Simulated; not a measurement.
Input file for the program:

Input:
```yaml
crystal:
  lattice:
    - [4.0184187391, 0.0, 0.0]
    - [-2.0092093695, 3.4800527111, 0.0]
    - [0.0, 0.0, 4.905151307]
  atoms:
    - { symbol: Y, position: [0.6666666667, 0.3333333333, 0.75] }
    - { symbol: Y, position: [0.3333333333, 0.6666666667, 0.25] }
    - { symbol: N, position: [0.6666666667, 0.3333333333, 0.25] }
    - { symbol: N, position: [0.3333333333, 0.6666666667, 0.75] }
kpoints:
  mp_grid: { grid: [8, 8, 6] }
hamiltonian:
  xc: r2scan
  pseudopotentials: { kind: paw }
scf:
  occupations: { method: gaussian, width: 0.01 }
relax:
  f_tol: 0.002
  max_steps: 60
  cell: { stress_tol: 0.015 }
output: { eigenvalues: true }
```

Output (shortened):

```
Pseudopotential: Y, paw, valence charge 11
Pseudopotential: N, paw, valence charge 5
Functional definition: r2SCAN
Crystal: 4 atoms, lattice volume = 68.595 Å³
Basis set: ecut = 500 eV, 1751 PW (Γ), exchange–correlation on 120×120×144 points (64 copies of the dense FFT grid, shifted against one another)
Bands: 20, of which v1, the nominal top of the filled ones, is band 16 counted from 1 (15 counted from 0)
Symmetry: 24 space group operations
Space group: P63/mmc (ITA 194), of the structure as read, at distance tolerance 4.1e-5 Å
k-points: 40 of 384
SCF iter   1: F=—  HF=-8496.430416 eV  |F-HF|=—  |Δ(HF+E_count)|=         —  Δρ=7.81e-3  dr2=5.15e-2  dr2_τ=1.76e-1  ethr=1.77e-3  ⟨swp⟩=5.1  Hψ=3730  notcnv=0
preconditioner: auto → Resta (q_TF=auto, 2.403 Å⁻¹)
SCF iter   2: F=—  HF=-8496.533513 eV  |F-HF|=—  |Δ(HF+E_count)|=   1.03e-1  Δρ=4.73e-3  dr2=6.78e-3  dr2_τ=1.50e-3  ethr=1.61e-4  ⟨swp⟩=2.5  Hψ=1837  notcnv=0
SCF iter   3: F=—  HF=-8496.533230 eV  |F-HF|=—  |Δ(HF+E_count)|=   2.84e-4  Δρ=1.76e-3  dr2=1.37e-3  dr2_τ=1.56e-4  ethr=2.12e-5  ⟨swp⟩=3.0  Hψ=1487  notcnv=0
SCF iter   4: F=—  HF=-8496.533227 eV  |F-HF|=—  |Δ(HF+E_count)|=   3.12e-6  Δρ=3.28e-4  dr2=7.00e-5  dr2_τ=8.71e-6  ethr=4.28e-6  ⟨swp⟩=2.5  Hψ=1406  notcnv=0
SCF iter   5: F=—  HF=-8496.533225 eV  |F-HF|=—  |Δ(HF+E_count)|=   1.34e-6  Δρ=1.10e-4  dr2=1.12e-5  dr2_τ=6.65e-7  ethr=2.19e-7  ⟨swp⟩=2.0  Hψ=1101  notcnv=0
SCF iter   6: F=—  HF=-8496.533225 eV  |F-HF|=—  |Δ(HF+E_count)|=   4.52e-8  Δρ=2.04e-5  dr2=3.30e-7  dr2_τ=1.18e-8  ethr=3.50e-8  ⟨swp⟩=2.0  Hψ=1089  notcnv=0
SCF iter   7: F=-8496.533225 eV  HF=-8496.533225 eV  |F-HF|=6.39e-9  |Δ(HF+E_count)|=   5.32e-8  Δρ=3.59e-6  dr2=1.32e-8  dr2_τ=1.63e-9  ethr=3.13e-10  ⟨swp⟩=4.7  Hψ=2927  notcnv=0
SCF 1 converged in 7 iterations: F = -8496.533225 eV  dr2 = 1.32e-8
relax step   1: F+E_penalty+E_count = -8496.53322534 eV  Δ(F+E_penalty+E_count) = +0.000e0 eV  max|allowed force component| = 1.342e-16 eV/Å  Δτ_max = 0.0000 Å  P = -0.009 GPa  Ω = 68.595 Å³  (7 SCF iters, dr2 threshold 1.00e-7 eV, accepted)
Crystal: 4 atoms, lattice volume = 68.586 Å³
iter 1 solved again at ethr=8.40e-10 eV; its pass at ethr=3.10e-3 eV (dr2=2.69e-7 eV) is discarded
SCF iter   1: F=—  HF=-8496.533228 eV  |F-HF|=—  |Δ(HF+E_count)|=         —  Δρ=1.78e-5  dr2=2.40e-7  dr2_τ=5.73e-7  ethr=8.40e-10  ⟨swp⟩=2.2  Hψ=4816  notcnv=0
preconditioner: auto → Resta (q_TF=auto, 2.403 Å⁻¹)
SCF iter   2: F=—  HF=-8496.533229 eV  |F-HF|=—  |Δ(HF+E_count)|=   6.85e-7  Δρ=8.07e-6  dr2=4.05e-8  dr2_τ=5.79e-9  ethr=7.51e-10  ⟨swp⟩=2.0  Hψ=1437  notcnv=0
SCF iter   3: F=—  HF=-8496.533229 eV  |F-HF|=—  |Δ(HF+E_count)|=   6.81e-9  Δρ=3.51e-6  dr2=1.10e-8  dr2_τ=1.05e-9  ethr=1.27e-10  ⟨swp⟩=2.5  Hψ=1134  notcnv=0
SCF iter   4: F=-8496.533229 eV  HF=-8496.533229 eV  |F-HF|=3.27e-11  |Δ(HF+E_count)|=   2.08e-9  Δρ=1.00e-6  dr2=4.47e-10  dr2_τ=3.30e-11  ethr=3.12e-12  ⟨swp⟩=3.0  Hψ=3244  notcnv=0
SCF 2 converged in 4 iterations: F = -8496.533229 eV  dr2 = 4.47e-10
relax step   2: F+E_penalty+E_count = -8496.53322901 eV  Δ(F+E_penalty+E_count) = -3.675e-6 eV  max|allowed force component| = 1.110e-16 eV/Å  Δτ_max = 0.0000 Å  P = +0.011 GPa  Ω = 68.586 Å³  energy of the carried Pulay correction = +3.545e-6 eV  (4 SCF …
Crystal: 4 atoms, lattice volume = 68.586 Å³
iter 1 solved again at ethr=3.79e-8 eV; its pass at ethr=3.10e-3 eV (dr2=1.21e-5 eV) is discarded
SCF iter   1: F=—  HF=-8496.533227 eV  |F-HF|=—  |Δ(HF+E_count)|=         —  Δρ=1.15e-6  dr2=5.63e-10  dr2_τ=6.17e-11  ethr=3.79e-8  ⟨swp⟩=3.4  Hψ=6008  notcnv=0
preconditioner: auto → Resta (q_TF=auto, 2.403 Å⁻¹)
SCF iter   2: F=—  HF=-8496.533226 eV  |F-HF|=—  |Δ(HF+E_count)|=   1.29e-6  Δρ=5.97e-7  dr2=1.90e-10  dr2_τ=3.64e-11  ethr=1.76e-12  ⟨swp⟩=3.1  Hψ=1693  notcnv=0
SCF iter   3: F=—  HF=-8496.533226 eV  |F-HF|=—  |Δ(HF+E_count)|=  1.27e-11  Δρ=3.30e-7  dr2=5.23e-11  dr2_τ=6.52e-12  ethr=1.00e-12  ⟨swp⟩=2.2  Hψ=1022  notcnv=0
SCF iter   4: F=-8496.533226 eV  HF=-8496.533226 eV  |F-HF|=1.82e-12  |Δ(HF+E_count)|=  1.09e-11  Δρ=5.99e-8  dr2=2.38e-12  dr2_τ=4.35e-13  ethr=1.00e-12  ⟨swp⟩=4.5  Hψ=3479  notcnv=0
SCF 3 converged in 4 iterations: F = -8496.533226 eV  dr2 = 2.38e-12
relax step   3: F+E_penalty+E_count = -8496.53322561 eV  Δ(F+E_penalty+E_count) = +3.404e-6 eV  max|allowed force component| = 1.480e-16 eV/Å  Δτ_max = 0.0000 Å  P = +0.011 GPa  Ω = 68.586 Å³  stress off target by 1.27e-2 GPa  SCF on the basis re-selected at …
basis re-selected at this cell: Δ(F+E_penalty+E_count) = +3.404e-6 eV, ΔP =  0.000 GPa vs the last step
the relaxation is at rest under the 24 symmetry operations that the run kept from its start: a minimum is not shown …
SCF converged after 4 iterations
Stability not checked: this state was not tested for a lower state beside it, because too few of the mixer's solves of this state at the end of the SCF gave a …
Free energy (F): -8496.533226 eV
Harris-Foulkes:  -8496.533226 eV  (|F-HF|=1.82e-12)
Internal energy: -8496.533226 eV  (E = F + TS)
E sigma→0 (E₀):  -8496.533226 eV
Fermi energy:    10.204477 eV
--- Per-component energies (eV) ---
  E_band       = -193.594299
  E_kinetic    = 874.636336
  E_local      = -1559.254195  (includes V_loc(G=0)·N_el)
  E_nonlocal   = 188.531915
  E_hartree    = 512.275629
  E_xc         = -459.608807
  E_vxc        = -619.224859  (∫ρ·V_xc dr)
  E_paw        = -5940.057480  (= ΣΔE_a)
  E_vpaw       = -137.124016  (= ΣTr[D̂ρ^β])
  E_aug_tail   = 0.000046  (compensation charges beyond the density's cutoff)
  E_vtau       = 34.289240  (kinetic-family band-sum trace: ∫τ·v_τ [+ j·A + Jᵃ·Aᵃ] dr)
  E_ewald      = -2112.689633
  E_core_change = -0.367036  (= ΣΔE_core)
  E_smearing   =  0.000000  (= −TS)
  E_closure    = 0.000000  (closes the sum)
  Σ components = -8496.533226   (vs F -8496.533226, Δ=0.00e0)
  [band-id]    e_kinetic+e_local+e_nonlocal+2·e_hartree+e_vxc+e_vpaw+e_augmentation_tail+e_vtau = -193.594275   (vs E_band -193.594299, Δ=2.40e-5)
--- Forces (eV/Å), atoms counted from 1 ---
  atom   1  Y      0.00000000     0.00000000     0.00000000
  atom   2  Y      0.00000000     0.00000000     0.00000000
  atom   3  N      0.00000000     0.00000000     0.00000000
  atom   4  N      0.00000000     0.00000000     0.00000000
  max |Σ_I F_I| component: 5.55e-17 eV/Å
--- Stress (GPa, compression-positive) ---
        0.009406       0.000000       0.000000
        0.000000       0.009406       0.000000
        0.000000       0.000000       0.012749
  P = ⅓ Tr σ = 0.0105 GPa (0.105 kbar)
--- Band table (eV; the first three rows and the last of 40) ---
  k-point 0: bands = ["-32.6046", "-32.4445", "-12.4091", "-12.0374", "-12.0374", "-11.7651", "-11.7651", "-11.5814", "-3.8366", "-3.5714", "7.3442", "7.3442", "7.5697", "7.5697", "8.3094", "9.5929", "11.9041", "13.1213", "13.1213", "15.2340"]
  k-point 1: bands = ["-32.5939", "-32.4553", "-12.3768", "-12.0192", "-12.0192", "-11.7833", "-11.7833", "-11.6660", "-3.6936", "-3.4734", "7.2911", "7.2911", "7.4957", "7.4957", "7.9654", "8.8222", "12.1386", "13.4987", "13.4987", "15.7096"]
  k-point 2: bands = ["-32.5646", "-32.4846", "-12.2741", "-11.9693", "-11.9693", "-11.8702", "-11.8330", "-11.8330", "-3.3909", "-3.2749", "7.2103", "7.2103", "7.3357", "7.3377", "7.3377", "7.6705", "12.6619", "14.4803", "14.4803", "14.5007"]
  k-point 39: bands = ["-32.5063", "-32.5063", "-12.6197", "-12.6197", "-12.0407", "-12.0407", "-11.6408", "-11.6408", "-2.4995", "-2.4995", "6.4896", "6.4896", "7.8537", "7.8537", "8.2894", "8.2894", "12.4218", "12.4218", "15.0629", "15.0629"]
--- Relaxed structure (2 steps of the walk, 2 accepted, 1 SCFs on fresh bases) ---
  F+E_penalty+E_count = -8496.53322561 eV   max|allowed force component| = 1.480e-16 eV/Å   (the final SCF, on the basis selected at the relaxed cell)
  cell:  # Å, volume = 68.5855 Å³
    - [4.0183463358204135, -2.8867138264672294e-11, 0.0]
    - [-2.009173167885207, 3.4799900080390263, 0.0]
    - [0.0, 0.0, 4.904640949226975]
  atoms:
    - { symbol: Y, position: [0.6666666666666664, 0.3333333333333333, 0.7499999999999999] }
    - { symbol: Y, position: [0.33333333333333326, 0.6666666666666666, 0.24999999999999997] }
    - { symbol: N, position: [0.6666666666666664, 0.3333333333333333, 0.24999999999999997] }
    - { symbol: N, position: [0.33333333333333326, 0.6666666666666666, 0.7499999999999999] }
```

Cost: about 8 core-seconds (a rough figure) on shared cores.

Space group P6_3/mmc. A made-up cell: these elements were put on the sites of a structure type; the Crystallography Open Database copy checked does not list it. COD files the formula under space group No. 225, so this cell is another polymorph or a model. Whether it is the stable phase at ambient conditions was not checked. Symmetry was held in the r²SCAN relaxation; its stability against distortions is not shown here. No spin polarisation was allowed. Scalar-relativistic: spin–orbit coupling is off unless named, which matters more the heavier the elements.

Potentials: the later of the program's two PAW sets.

The program is a plane-wave DFT code.
